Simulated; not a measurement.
Structure search for BeB₂N

Theory: DFT PBE, scalar-relativistic, plane waves, PAW. Settings: cutoff 420 eV, Γ-centred meshes spaced at most about 0.3 Å⁻¹, and about 0.25 Å⁻¹ or finer for metals (2π included), Gaussian smearing. No spin polarisation.

The zero of energy is the elements' standard structures at the same level (N₂ as a molecule); no fitted shifts are applied.

These are static total energies at zero pressure. Larger cells and other orderings weren't all tried, so the list isn't exhaustive. In R3m, P4/mmm, Cmmm an odd number of electrons in the primitive cell allows no gap without spin; a larger cell or a magnetic state could open one.

Invented guesses were relaxed alike, and ends that match in structure were merged. ΔE counts from the first row. Coordination counts B or Be atoms around N (for each partner element, those within 1.25 times its shortest distance or 1.15 times the sum of covalent radii, where it is the nearest in units of that sum or under 1.3; the shortest distance is added where it exceeds 1.18 times the sum of covalent radii). The ends were matched against large subsets of the Crystallography Open Database and the Materials Project, so a missing match doesn't prove that a structure is unreported.

```tsv
#	reached from	type and space group	atoms	Å³/atom	coordination	ΔE (meV/atom)	gap on mesh (eV)	in databases
1	random cell	R3m (No. 160)	4	7.4	N 4	0	0.00	no match
2	random cell	P4/mmm (No. 123)	4	9.3	N 2	424	0.00	no match
3	random cell	Cmmm (No. 65)	4	7.5	N 8 from 2.0 Å	862	0.00	no match
```

The lowest: Space group R3m (No. 160), trigonal, a = 2.518 Å, c = 16.149 Å. Around Be lie 1 N at 1.65 Å and 3 B at 2.05 Å; B on its first site has 3 N at 1.54 Å and 1 B at 1.79 Å; around B on its second site lie 1 B at 1.79 Å and 3 Be at 2.05 Å; around N lie 3 B at 1.54 Å and 1 Be at 1.65 Å. Its energy over the elements is −0.10 eV/atom. Whether it is stable depends on the other phases of the system, which aren't compared here. An observed structure of this formula, if there is one, may be missing.

```cif
data_structure
_symmetry_space_group_name_H-M 'R3m:H'
_symmetry_Int_Tables_number 160
_cell_length_a 2.5178
_cell_length_b 2.5178
_cell_length_c 16.1485
_cell_angle_alpha 90.000
_cell_angle_beta 90.000
_cell_angle_gamma 120.000
_cell_volume 88.65
loop_
_atom_site_label
_atom_site_type_symbol
_atom_site_symmetry_multiplicity
_atom_site_Wyckoff_symbol
_atom_site_fract_x
_atom_site_fract_y
_atom_site_fract_z
_atom_site_occupancy
Be1 Be 3 a 0.00000 0.00000 0.11730 1
B1 B 3 a 0.33333 0.66667 0.31730 1
B2 B 3 a 0.33333 0.66667 0.20673 1
N1 N 3 a 0.00000 0.00000 0.01538 1
```

The second: Space group P4/mmm (No. 123), tetragonal, a = 2.955 Å, c = 4.240 Å. Be has 8 B at 2.23 Å; B has 1 N at 1.34 Å, 1 B at 1.56 Å and 4 Be at 2.23 Å; around N lie 2 B at 1.34 Å. Counting B or Be atoms around N, the first has N 4 and the second has N 2. The first and the second both hold B–B pairs. Cells relaxed within their symmetry can be saddle points.

```cif
data_structure
_symmetry_space_group_name_H-M 'P4/mmm'
_symmetry_Int_Tables_number 123
_cell_length_a 2.9545
_cell_length_b 2.9545
_cell_length_c 4.2396
_cell_angle_alpha 90.000
_cell_angle_beta 90.000
_cell_angle_gamma 90.000
_cell_volume 37.01
loop_
_atom_site_label
_atom_site_type_symbol
_atom_site_symmetry_multiplicity
_atom_site_Wyckoff_symbol
_atom_site_fract_x
_atom_site_fract_y
_atom_site_fract_z
_atom_site_occupancy
Be1 Be 1 d 0.50000 0.50000 0.50000 1
B1 B 2 g 0.00000 0.00000 0.31622 1
N1 N 1 a 0.00000 0.00000 0.00000 1
```

Some candidate types were left out of the draw beforehand, so a known form may be missing.
